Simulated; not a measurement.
Relaxed cell of corundum (α-Al$_{2}$O$_{3}$), the stable form at ambient conditions: R-3c, hexagonal axes (No. 167), hR10, corundum type; a = 4.7738 Å, b = 4.7738 Å, c = 13.0147 Å, α = 90.00°, β = 90.00°, γ = 120.00°; Al 12c (0.000, 0.000, 0.148); O 18e (0.306, 0.306, 0.750). Method: PBEsol (plane waves to 420 eV, PAW, scalar-relativistic). Element references, the lowest calculated here: Al (Fm-3m), O (C2/m, ferromagnetic, forced by one molecule a cell; α-O2 is antiferromagnetic); gases are represented by their molecular solids.

Problem. Predict the formation energy of this R-3c form of Al2O3 from the elements from PBEsol.

Solution. -3.09 eV/atom.

Static energies, no anion corrections, no zero-point energy. Values are rounded to 0.01 eV/atom. Al2O3 was run without spin polarisation.
